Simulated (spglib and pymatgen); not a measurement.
YPd3: a form to analyse

```cif
data_Pd3Y
_chemical_formula_sum 'Y1 Pd3'
_space_group_name_H-M_alt 'Pm-3m'
_space_group_IT_number 221
_space_group_name_Hall '-P 4 2 3'
_cell_length_a 4.09992
_cell_length_b 4.09992
_cell_length_c 4.09992
_cell_angle_alpha 90.000
_cell_angle_beta 90.000
_cell_angle_gamma 90.000
loop_
_atom_site_label
_atom_site_type_symbol
_atom_site_symmetry_multiplicity
_atom_site_Wyckoff_symbol
_atom_site_fract_x
_atom_site_fract_y
_atom_site_fract_z
_atom_site_occupancy
Y1 Y 1 a 0.00000 0.00000 0.00000 1
Pd1 Pd 3 c 0.00000 0.50000 0.50000 1
```

Question: Which lines does a powder of this crystal give with Cu Kα radiation (λ = 1.54184 Å)?

Answer: Simulated powder pattern, Cu Kα, λ = 1.54184 Å (kinematic, ideal powder, no thermal factors, no anomalous dispersion; the 30 strongest lines at most, above 1 %, up to 2θ = 90°):

```
2θ (°)  I/Imax (%)    hkl
------  ----------  -----
38.01          100  (111)
44.18           48  (200)
64.26           30  (220)
77.16           35  (311)
81.29           10  (222)
```

The structure is the DFT-relaxed one (GGA, GGA+U or r2SCAN) of Materials Project entry mp-559. Analysis: spglib and pymatgen, 0.01 Å.
